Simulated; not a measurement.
## BaPtSb-type PaCoGe

Computed with an electronic-structure code (plane waves, PAW, 420 eV cutoff): LDA, scalar-relativistic, collinear spin, 10×10×10 k-mesh, Gaussian smearing of 0.05 eV; PAW files: the program's generated set soft_2.

```yaml
crystal:
  lattice:
    - [4.12860, 0.00000, 0.00000]
    - [-2.06430, 3.57547, 0.00000]
    - [0.00000, 0.00000, 3.40590]
  atoms:
    - { symbol: Pa, position: [0.00000, 0.00000, 0.00000] }
    - { symbol: Co, position: [0.66667, 0.33333, 0.50000] }
    - { symbol: Ge, position: [0.33333, 0.66667, 0.50000] }
```

The cell came from substitution into a structure type; whether the compound takes it is for experiment to say.

Magnetic state: non-magnetic, site spin moments none.

Q: Which orbitals carry the states at the Fermi level, and how many states are there?

A: Within 0.1 eV of it: Pa 5f 40 %, Pa 6d 26 %, Co 3d 22 % (shares among the projected shells). The density of states at the Fermi level is about 2.3 states/eV per cell, averaged over 0.3 eV.

Density of states (tetrahedra, averaged over 0.4 eV; states/eV per cell of 3 atoms; energy in eV from the Fermi level; projections on Löwdin-orthogonalised atomic orbitals, summed over sites):

| E | total | Pa 5f up | Pa 5f down | Co 3d up | Co 3d down | Ge 4p | Pa 6d up | Pa 6d down |
| --- | --- | --- | --- | --- | --- | --- | --- | --- |
| -7.65 | 0.0 | 0.0 | 0.0 | 0.0 | 0.0 | 0.0 | 0.0 | 0.0 |
| -7.25 | 0.0 | 0.0 | 0.0 | 0.0 | 0.0 | 0.0 | 0.0 | 0.0 |
| -6.85 | 0.0 | 0.0 | 0.0 | 0.0 | 0.0 | 0.0 | 0.0 | 0.0 |
| -6.45 | 0.0 | 0.0 | 0.0 | 0.0 | 0.0 | 0.0 | 0.0 | 0.0 |
| -6.05 | 0.0 | 0.0 | 0.0 | 0.0 | 0.0 | 0.0 | 0.0 | 0.0 |
| -5.65 | 0.0 | 0.0 | 0.0 | 0.0 | 0.0 | 0.0 | 0.0 | 0.0 |
| -5.25 | 0.1 | 0.0 | 0.0 | 0.0 | 0.0 | 0.0 | 0.0 | 0.0 |
| -4.85 | 1.4 | 0.0 | 0.0 | 0.1 | 0.1 | 0.5 | 0.2 | 0.2 |
| -4.45 | 2.1 | 0.0 | 0.0 | 0.1 | 0.1 | 0.7 | 0.3 | 0.3 |
| -4.05 | 1.3 | 0.0 | 0.0 | 0.1 | 0.1 | 0.4 | 0.2 | 0.2 |
| -3.65 | 1.6 | 0.0 | 0.0 | 0.3 | 0.3 | 0.5 | 0.2 | 0.2 |
| -3.25 | 2.3 | 0.1 | 0.1 | 0.3 | 0.3 | 0.7 | 0.3 | 0.3 |
| -2.85 | 3.0 | 0.1 | 0.1 | 0.6 | 0.6 | 0.7 | 0.3 | 0.3 |
| -2.45 | 2.9 | 0.1 | 0.1 | 0.7 | 0.7 | 0.5 | 0.3 | 0.3 |
| -2.05 | 4.0 | 0.1 | 0.1 | 1.3 | 1.3 | 0.3 | 0.3 | 0.3 |
| -1.65 | 7.4 | 0.3 | 0.3 | 2.8 | 2.8 | 0.2 | 0.3 | 0.3 |
| -1.25 | 4.6 | 0.2 | 0.2 | 1.5 | 1.5 | 0.3 | 0.3 | 0.3 |
| -0.85 | 5.0 | 0.4 | 0.4 | 1.3 | 1.3 | 0.5 | 0.3 | 0.3 |
| -0.45 | 2.6 | 0.3 | 0.3 | 0.5 | 0.5 | 0.4 | 0.2 | 0.2 |
| -0.05 | 2.5 | 0.4 | 0.4 | 0.3 | 0.3 | 0.2 | 0.3 | 0.3 |
| 0.35 | 2.3 | 0.6 | 0.6 | 0.2 | 0.2 | 0.2 | 0.2 | 0.2 |
| 0.75 | 5.5 | 2.0 | 2.0 | 0.3 | 0.3 | 0.1 | 0.3 | 0.3 |
| 1.15 | 12.5 | 5.0 | 5.0 | 0.7 | 0.7 | 0.2 | 0.4 | 0.4 |
| 1.55 | 10.7 | 4.5 | 4.5 | 0.3 | 0.3 | 0.3 | 0.3 | 0.3 |
| 1.95 | 5.2 | 1.8 | 1.8 | 0.1 | 0.1 | 0.3 | 0.5 | 0.5 |
| 2.35 | 1.8 | 0.4 | 0.4 | 0.1 | 0.1 | 0.2 | 0.3 | 0.3 |
| 2.75 | 1.1 | 0.2 | 0.2 | 0.1 | 0.1 | 0.1 | 0.2 | 0.2 |
| 3.15 | 1.0 | 0.1 | 0.1 | 0.1 | 0.1 | 0.1 | 0.3 | 0.3 |

These numbers lack spin–orbit coupling. The starting moments died out; a magnetic state reached from other starts isn't excluded.

Run time: the run behind this (3 atoms in its input, 2 SCF iterations) took 44 s of wall time on 4 threads (processor not recorded). The program was a development build.
